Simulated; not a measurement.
An input:

Input:
```yaml
crystal:
  lattice:
    - [2.0310622261, 1.172634323, 6.4921933879]
    - [-2.0310622261, 1.172634323, 6.4921933879]
    - [0.0, -2.345268646, 6.4921933879]
  atoms:
    - { symbol: Li, position: [0.5, 0.5, 0.5] }
    - { symbol: Y, position: [0.0, 0.0, 0.0] }
    - { symbol: Se, position: [0.7505975986, 0.7505975986, 0.7505975986] }
    - { symbol: Se, position: [0.2494024014, 0.2494024014, 0.2494024014] }
kpoints:
  mp_grid: { grid: [8, 8, 8] }
  band_path:
    path:
      - [[0.0, 0.0, 0.0], [0.5, 0.5, 0.5], [0.8115837446, 0.1884162554, 0.5]]  # Γ-T-H_2
      - [[0.5, -0.1884162554, 0.1884162554], [0.5, 0.0, 0.0], [0.0, 0.0, 0.0], [0.3442081277, -0.3442081277, 0.0]]  # H_0-L-Γ-S_0
      - [[0.6557918723, 0.0, 0.3442081277], [0.5, 0.0, 0.5], [0.0, 0.0, 0.0]]  # S_2-F-Γ
      - [VBM, CBM]
    npoints: 16
hamiltonian:
  xc: r2scan
  pseudopotentials: { kind: paw }
scf:
  n_extra_bands: 8
  convergence: { dr2_threshold: 0.0000000001 }
  occupations: { method: fixed }
checkpoint: { write: static.run }
output:
  forces: true
  stress: true
  eigenvalues: true
  cutoff_correction: 700 eV
  dos:
    e_range: [-15.0, 12.0]
    de: 0.05
    nscf_kmesh: { grid: [12, 12, 12] }
    projected: { site_lists: { cell: [Li, Se, Y] } }
```

Problem. How many symmetry operations and irreducible k-points will the run report?

Solution. 12 operations, 65 of 512 k-points.

Problem. With a cutoff of 500 eV, how many plane waves at Γ?

Solution. 2399.

It took around 2.1 core-minutes (rough) on shared server cores.

Space group R-3m. The first step of the workflow began from a Materials Project structure, measured or hypothetical; the Crystallography Open Database copy checked does not list it. With Li and Y taken as one species the cell is close to the higher symmetry Fm-3m, so it may be an ordered model of a mixed-site phase. Whether it is the stable phase at ambient conditions was not checked. Symmetry was held in the r²SCAN relaxation; its stability against distortions is not shown here. No spin polarisation was allowed.

Potentials: the later of the program's two PAW sets.

The program is a plane-wave DFT code.
